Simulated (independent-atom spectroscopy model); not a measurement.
Electron backscattering and penetration of Er₃P₆Pd₂₀

Material: Er₃P₆Pd₂₀, density 10.393 g/cm³ (from a DFT-relaxed cell). Monte Carlo simulation with 6000 electron tracks, free-atom Dirac elastic cross sections and the Joy-Luo stopping power; no straggling, secondaries or channelling.

Input settings:

```yaml
task: "sem"
elements: ["Er", "P", "Pd"]
counts: [3, 6, 20]
density: 10.393   # g/cm^3
beam_energy: [2, 3, 7]   # keV
tilt: 45   # deg
```

Beam tilt 45° from the normal.

```
beam (keV)  backscatter coefficient  mean exit energy / beam energy  depth holding 99 % of tracks (nm)  median deposition depth (nm)  radius holding 90 % of exits (nm)
         2                     0.46                            0.73                                 27                           6.8                                 14
         3                     0.47                            0.73                                 47                            12                                 26
         7                     0.48                            0.75                                170                            43                                 93
```

Run: 0.37 s of CPU time on 1 thread of Intel(R) Xeon(R) Processor @ 2.60GHz (shared host), peak memory 0.87 GiB.
